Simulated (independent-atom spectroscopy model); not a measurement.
Electron backscattering and penetration of B₄C

Material: B₄C, density 2.52 g/cm³ (nominal value). Monte Carlo simulation with 6000 electron tracks, free-atom Dirac elastic cross sections and the Joy-Luo stopping power; no straggling, secondaries or channelling.

Beam tilt 30° from the normal.

```
beam (keV)  backscatter coefficient  mean exit energy / beam energy  depth holding 99 % of tracks (nm)  median deposition depth (nm)  radius holding 90 % of exits (nm)
         3                     0.08                            0.56                                120                            51                                 87
        20                     0.06                            0.54                               3400                          1500                               2400
        50                     0.05                            0.53                              17000                          7500                              12000
```

Run: 1.0 s of CPU time on 1 thread of Intel(R) Xeon(R) Processor @ 2.60GHz (shared host), peak memory 0.87 GiB.
